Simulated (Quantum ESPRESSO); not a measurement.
# CaHClO (P6₃mc) under strain

```yaml
crystal:
  lattice:
    - [3.86984, 0.00000, 0.00000]
    - [-1.93492, 3.35138, 0.00000]
    - [0.00000, 0.00000, 9.80983]
  atoms:
    - { symbol: Ca, position: [0.33333, 0.66667, 0.00013] }
    - { symbol: Ca, position: [0.66667, 0.33333, 0.50013] }
    - { symbol: H, position: [0.00000, 0.00000, 0.16715] }
    - { symbol: H, position: [0.00000, 0.00000, 0.66715] }
    - { symbol: Cl, position: [0.33333, 0.66667, 0.31687] }
    - { symbol: Cl, position: [0.66667, 0.33333, 0.81687] }
    - { symbol: O, position: [0.00000, 0.00000, 0.06765] }
    - { symbol: O, position: [0.00000, 0.00000, 0.56765] }
```
The cell was made here from a computed Materials Project entry: atoms relaxed in the unchanged cell (PBE without dispersion, pw.x of a modified build of Quantum ESPRESSO, symmetry kept). The parent is CaHClO in P6₃mc; whether this form has been observed was not checked. Stability against distortions was not tested.

The last row's change in full: strained by +2 % along the unique axis and by -1 % across it, atoms relaxed (PBE, pw.x of Quantum ESPRESSO); the other rows go along the same path.

Method: field gradients by the PAW reconstruction of the field gradient on a scalar-relativistic PBE ground state (Quantum ESPRESSO, JTH datasets), 30 Ha, k-mesh 7×7×3 through Γ. Values are those of the named site's first atom. Cores are frozen. Against all-electron runs on small test molecules, this scheme's |Vzz| missed by −3 to +1 % on H, −3 to −9 % on Cl, −2 to +6 % on O. Ca had no test against all-electron runs.

Unchanged cell: Vzz Ca (a.u.) = 0.402, Vzz Cl (a.u.) = 0.181.

### Question
How do these values move along the path (axial strain (%): -2, +2)?

### Answer
```
axial strain (%)  Vzz Ca (a.u.)  Vzz Cl (a.u.)
----------------  -------------  -------------
-2                        0.401          0.166
0                         0.402          0.181
+2                        0.394          0.191
```
